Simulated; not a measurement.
WO3 (space group Pbcm)

```
CELL_PARAMETERS angstrom
      3.88590     0.00000     0.00000
      0.00000     7.65675     0.00000
      0.00000     0.00000     7.47658
ATOMIC_POSITIONS crystal
  W  0.94380 0.97280 0.75000
  W  0.05620 0.02720 0.25000
  W  0.94380 0.52720 0.25000
  W  0.05620 0.47280 0.75000
  O  0.99393 0.75951 0.25000
  O  0.00607 0.24049 0.75000
  O  0.99393 0.74049 0.75000
  O  0.00607 0.25951 0.25000
  O  0.51085 0.01163 0.25000
  O  0.48915 0.98837 0.75000
  O  0.51085 0.48837 0.75000
  O  0.48915 0.51163 0.25000
  O  0.00000 0.00000 0.50000
  O  0.00000 0.00000 0.00000
  O  0.00000 0.50000 0.50000
  O  0.00000 0.50000 0.00000
```

The slice is a (010) plane (indices of the conventional cell) through the point (0.000, 0.500, 0.000) (fractional), spanned by u = [100] and v = [001] in vectors of this cell: u (3.89 Å) and v (7.48 Å, at 90° to u). It covers one period; positions are fractions (u, v).

The numbers are results of PBEsol (plane waves to 420 eV, PAW, scalar-relativistic), not measurements. k mesh 7×4×4. Near the nuclei the fields are pseudised (PAW); where an atom keeps semicore shells as valence, they peak there. Spin-orbit coupling is left out, though W is heavy. This structure of WO3 comes from the Materials Project and wasn't matched to a measured cell, so whether it has been observed is unchecked; the measured ambient cells at hand have space group No. 2 or 14 or 129. WO3 is run without spin polarisation. WO3 was relaxed with its symmetry unable to fall.

Task: Around which element is the density of the lowest conduction band (whole band as if filled, smooth part) largest on this plane?

Result: W. Mean over a disc round each atom, of radius 0.45 times the shortest bond: W 0.039, O 0.006 e/Å³.

Task: Around which element is the density of the highest valence band (whole band, smooth part) largest on this plane?

Result: O. Mean over a disc round each atom, of radius 0.45 times the shortest bond: O 0.020, W 0.001 e/Å³.

Task: Predict the map of the density of the lowest conduction band (whole band as if filled, smooth part) on the slice.

Result: 
```
|..                          ..|
|                              |
|                            ..|
|==----::..              ..::==|
|@@%%##==..      ....    ..==%%|
|##++++--..    ......    ..--**|
|    ....                  ....|
|##++++--..    ......    ..--**|
|@@%%##==..      ....    ..==%%|
|==----::..              ..::==|
|                            ..|
|                              |
|..                          ..|
|......                    ....|
|....                          |
|                              |
|  ..                          |
|====::..              ..::----|
|@@%%==..    ....      ..==##%%|
|##**--..    ......    ..--++++|
|  ....                  ....  |
|##**--..    ......    ..--++++|
|@@%%==..    ....      ..==##%%|
|====::..              ..::----|
|  ..                          |
|                              |
|....                          |
|......                    ....|
```
Scale: ten equal steps from 0.000 (start of ' ') to 0.074 (end of '@'), in the order ' .:-=+*#%@'. Values: density of the lowest conduction band (whole band as if filled, smooth part) in e/Å³. The map has 15 points along u (two characters each, u = 0 at the left) and 28 along v (v = 0 in the bottom row).
